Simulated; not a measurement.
# Bi2Te2Pb2S3: Quadrupolar parameters

The cell is an entry of the Crystallography Open Database (COD; perhaps a calculated or model structure), its atoms then relaxed with PBE in this cell.

```cif
data_structure
_symmetry_space_group_name_H-M 'P 1'
_symmetry_Int_Tables_number 1
_cell_length_a 4.2605
_cell_length_b 4.2605
_cell_length_c 33.8180
_cell_angle_alpha 90.000
_cell_angle_beta 90.000
_cell_angle_gamma 120.000
_cell_volume 531.62
loop_
_atom_site_label
_atom_site_type_symbol
_atom_site_fract_x
_atom_site_fract_y
_atom_site_fract_z
_atom_site_occupancy
Bi1 Bi 0.33333 0.66667 0.20293 1
Bi2 Bi 0.66667 0.33333 0.79707 1
Bi3 Bi 0.33333 0.66667 0.39807 1
Bi4 Bi 0.66667 0.33333 0.60193 1
Te5 Te 0.33333 0.66667 0.74408 1
Te6 Te 0.66667 0.33333 0.25592 1
Te7 Te 0.00000 0.00000 0.34507 1
Te8 Te 0.00000 0.00000 0.65493 1
Pb9 Pb 0.33333 0.66667 0.89896 1
Pb10 Pb 0.66667 0.33333 0.10104 1
Pb11 Pb 0.00000 0.00000 0.00000 1
Pb12 Pb 0.00000 0.00000 0.50000 1
S13 S 0.00000 0.00000 0.84882 1
S14 S 0.00000 0.00000 0.15118 1
S15 S 0.33333 0.66667 0.05044 1
S16 S 0.66667 0.33333 0.94956 1
S17 S 0.33333 0.66667 0.55024 1
S18 S 0.66667 0.33333 0.44976 1
```

Sites (sets of like atoms) are named by element and the number of their first atom in this list.

The numbers come from a DFT calculation (PBE, plane waves and PAW, scalar-relativistic, 420 eV cutoff, Γ-centred 8×8×1 k-points, Fermi–Dirac smearing 0.02 eV).

V_zz is the principal component of the electric field gradient with the largest magnitude, η = (V_xx − V_yy)/V_zz and C_Q = eQV_zz/h.

²⁰⁹Bi: I = 9/2, Q = -516.0 mb; ³³S: I = 3/2, Q = -69.40 mb. Nuclear quadrupole moments: year-2017 set (Pyykkö).

Problem. What field gradients does the calculation give at each kind of site?

Solution. 

| site | atoms (order as listed) | first shell | V_xx, V_yy, V_zz (10²¹ V/m²) | η | C_Q (MHz) |
| --- | --- | --- | --- | --- | --- |
| Bi1 | 1, 2 | 3 S at 3.02 Å, 3 Te at 3.04 Å | 0.37, 0.37, -0.73 | 0.00 | 9.15 |
| Bi3 | 3, 4 | 3 S at 3.02 Å, 3 Te at 3.04 Å | 0.39, 0.39, -0.78 | 0.00 | 9.78 |
| Te5 | 5, 6 | 3 Bi at 3.04 Å | -0.47, -0.47, 0.95 | 0.00 | – |
| Te7 | 7, 8 | 3 Bi at 3.04 Å | -0.53, -0.53, 1.06 | 0.00 | – |
| Pb9 | 9, 10 | 6 S at 2.99–3.00 Å | -0.35, -0.35, 0.70 | 0.00 | – |
| Pb11 | 11 | 6 S at 2.99 Å | -0.31, -0.31, 0.62 | 0.00 | – |
| Pb12 | 12 | 6 S at 2.99 Å | -0.42, -0.42, 0.85 | 0.00 | – |
| S13 | 13, 14, 17, 18 | 3 Pb at 2.99 Å, 3 Bi at 3.02 Å | -0.046, -0.046, 0.093 | 0.00 | -0.155 |
| S15 | 15, 16 | 6 Pb at 2.99–3.00 Å | 0.17, 0.17, -0.34 | 0.00 | 0.565 |

An axis of threefold or higher order runs through Bi1, Bi3, Te5, Te7, Pb9 and Pb11 and others, so V_zz lies along it and η is zero.

Te, Pb have no stable isotope with a ground-state quadrupole moment in the table, so no C_Q is given.

Spin–orbit coupling is left out, which by the program's warning shifts gradients at and beside heavy atoms such as Bi and Pb by some per cent, and by up to a factor of two. With a gap of 0.4 eV on this mesh, small gradients can still move by 0.1 × 10²¹ V/m² or more as the k-mesh gets denser.

The run behind this (18 atoms in its input) took 44 s on 4 threads of Arm Neoverse V1. Command: `dft run input.yaml --threads 4 --pin off --max-ram 8192MiB --backend cpu --events-out ev --progress --plain --runs-dir out`. The host was shared, and the program was a development build.
